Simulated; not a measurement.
**Te3As4: balancing the decomposition**

These are results of DFT PBE, scalar-relativistic, plane waves, PAW, not measurements. Settings: cutoff 420 eV, Γ-centred meshes spaced at most about 0.3 Å⁻¹, and about 0.25 Å⁻¹ or finer for metals (2π included), Gaussian smearing. No spin polarisation.

Formation energies are uncorrected and refer to the elements' standard structures at the same level.

All energies are static (0 K, no zero-point motion). Weakly bound directions are ill-defined at this level, which has no dispersion term (Te3As2 C2/m). Spin–orbit coupling, which can matter for Te, is left out. The reference forms of As and Te are held partly by dispersion forces, which this level lacks.

A trial structure of Te3As4 (reached from: random cell; relaxed: space group Im-3m (No. 229), a = 7.058 Å) has a formation energy of 0.478 eV/atom. At its composition the lowest mixture among the elements and 1 reference phase computed alike (others may be missing) consists of these:

| phase | source | ΔE_f (eV/atom) |
| --- | --- | --- |
| As (solid) | element | -0.001 |
| Te3As2 (C2/m) | COD | -0.016 |

The lowest database cell of As (-0.001) lies slightly below the reference, hence the non-zero entry.

Problem. Write the balanced decomposition and find its energy per atom, per formula unit and per mole of formula units.

Solution. Balancing Te and As gives Te3As4 → 2 As + Te3As2. The left side holds 7 atoms, and the products take 2/7 (As) and 5/7 (Te3As2) of them. The mixture therefore lies at 2/7 × (-0.001) + 5/7 × (-0.016) = -0.012 eV/atom. The reaction energy is -0.012 − (0.478) = -0.490 eV/atom. Times 7 atoms that is -3.430 eV per Te3As4, and times 96.485 it is -331 kJ per mole of Te3As4. Decomposition is downhill, so the trial structure is unstable against this mixture.
